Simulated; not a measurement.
Q: Each is relaxed and computed with plane-wave PAW r²SCAN. Which is the only metal?
A) BAs, P4_2/mnm (B on 4g, As on 4f)
B) Ga2AsP, R3m (Ga on 3a, Ga on 3a, P on 3a, As on 3a)
C) Zn3InGaO6, R3m (Pearson symbol hR11)
D) GaAs, P4_2/mmc (Ga on 2c, As on 2e)

A: D, GaAs, P4_2/mmc (Ga on 2c, As on 2e). GaAs: metal; Ga2AsP: gap 1.46 eV (direct); Zn3InGaO6: gap 1.56 eV (direct); BAs: gap 0.89 eV (indirect). Constructed cells (a structure type filled with these elements, in neither database checked): GaAs, P4_2/mmc (Ga on 2c, As on 2e). Typed or built starts, not in the databases checked: BAs, P4_2/mnm (B on 4g, As on 4f). Not the usual ambient phase: GaAs, P4_2/mmc (Ga on 2c, As on 2e); BAs, P4_2/mnm (B on 4g, As on 4f). Standing as an ambient phase not checked: Ga2AsP, R3m (Ga on 3a, Ga on 3a, P on 3a, As on 3a); Zn3InGaO6, R3m (Pearson symbol hR11). Perhaps ordered models of mixed-site phases: Ga2AsP, R3m (Ga on 3a, Ga on 3a, P on 3a, As on 3a). All cells were relaxed under the symmetry of their starts (and spin orders); stability against distortions was not tested throughout. Spin–orbit coupling is left out wherever it is not named.

Potentials: the later of the program's two PAW sets.
